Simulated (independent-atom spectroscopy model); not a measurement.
# Simulated characterisation of AlPt

Density 12.7 g/cm³ (from a DFT-relaxed cell); formula mass 222 g/mol; mass fractions Al 12.1 %, Pt 87.9 %.

**Photon attenuation.** Calculated by the mixture rule from the Elam, Ravel and Sieber tables (narrow beam).

```
hν (keV)  μ/ρ (cm²/g)  half-value layer (mm)  photo (%)  coherent (%)  incoherent (%)
     2.4         2266               0.000241       99.6           0.4             0.0
       5        585.9               0.000932       98.8           1.2             0.0
   8.048        178.0                0.00307       97.1           2.9             0.0
      10        102.7                0.00532       95.8           4.1             0.1
    11.1        78.76                0.00693       95.1           4.9             0.1
    22.5        49.24                 0.0111       96.4           3.4             0.2
      40        11.00                 0.0496       92.2           6.9             0.9
   140.5        1.886                  0.289       89.5           5.1             5.4
     356       0.2405                   2.27       59.7           7.4            33.0
     511       0.1372                   3.98       42.9           6.5            50.6
```

**Core-loss edges.** Calculated core-loss signals from Born partial cross sections, each subshell integrated from its own tabulated edge; fine structure, white lines and giant resonances are missing. Listed are K, p, d and f edges from 35 to 3200 eV; where a pair is split by more than 0.35 of the window only the lower edge is given, and overlap of windows is ignored.

Conditions: 200 keV beam, collection semi-angle 20 mrad, window 100 eV.

```tsv
edge (eV)	assignment	relative intensity	cross section (b)
52	Pt O2,3	77.6	104000
71	Pt N6,7	26.8	36100
72	Al L2,3	100.0	135000
315	Pt N4,5	2.3	3050
519	Pt N3	0.67	906
1559	Al K	0.11	147
2122	Pt M5	0.14	190
2645	Pt M3	0.032	43.6
```

**X-ray fluorescence.** Calculated with the Sherman equation for a thick sample under monochromatic light: primary fluorescence only, ideal detector. Only a fixed set of main lines is modelled (Kα, Kβ; from Sc Lℓ, Lη, Lα, Lβ1-4,6,15, Lγ1-3; from Gd Mα and Mβ, which are rough), and Siegbahn partners within 80 eV are merged at their weighted mean. Lines under 1 keV or 0.3 % are left out.

Conditions: 22.163 keV photons, incidence 60°, take-off 40° from the surface.

| energy (keV) | assignment | relative intensity | depth (μm) |
| --- | --- | --- | --- |
| 2.050 | Pt Mα1,2 | 2.1 | 0.42 |
| 2.127 | Pt Mβ | 1.1 | 0.41 |
| 8.266 | Pt Lℓ | 4.2 | 2.5 |
| 9.362 | Pt Lα2 | 11.2 | 3.2 |
| 9.443 | Pt Lα1 | 100.0 | 3.2 |
| 9.975 | Pt Lη | 1.9 | 3.6 |
| 10.840 | Pt Lβ6 | 1.7 | 4.2 |
| 10.854 | Pt Lβ4 | 9.4 | 4.2 |
| 11.071 | Pt Lβ1 | 85.6 | 4.3 |
| 11.235 | Pt Lβ3 | 11.7 | 4.4 |
| 11.248 | Pt Lβ2,15 | 28.2 | 4.4 |
| 12.942 | Pt Lγ1 | 11.8 | 3.0 |
| 13.273 | Pt Lγ2 | 1.8 | 3.2 |
| 13.361 | Pt Lγ3 | 1.8 | 2.5 |

The depth is the 1/e sampling depth of each line in this geometry.

**Photoelectron survey.** Peak areas are calculated for a homogeneous solid (computed cross sections, dipole angular factors, TPP-2M paths, tabulated binding energies of the elements, no chemical shifts). The TPP-2M gap parameter is set to 0, which shortens the paths if the solid is an insulator. Listed are full shells bound by more than 14 eV, with kinetic energy above 150 eV and area above 1 % of the strongest (a doublet is listed only if both partners pass the cuts on binding and kinetic energy, and then whole if its stronger partner passes 1 %); Auger lines and the 2s levels of N, O and F are left out, and shallow levels are bands in real solids.

Conditions: photon energy 1486.7 eV, 60° between source and analyser.

```tsv
binding energy (eV)	assignment	relative intensity
51.7	Pt 5p3/2	10.8
65.3	Pt 5p1/2	4.6
71.2	Pt 4f7/2	86.1
72.6	Al 2p	5.3
74.5	Pt 4f5/2	67.6
101.7	Pt 5s	4.8
117.8	Al 2s	7.8
314.6	Pt 4d5/2	100.0
331.6	Pt 4d3/2	67.6
519.4	Pt 4p3/2	45.0
609.1	Pt 4p1/2	15.6
725.4	Pt 4s	13.0
```
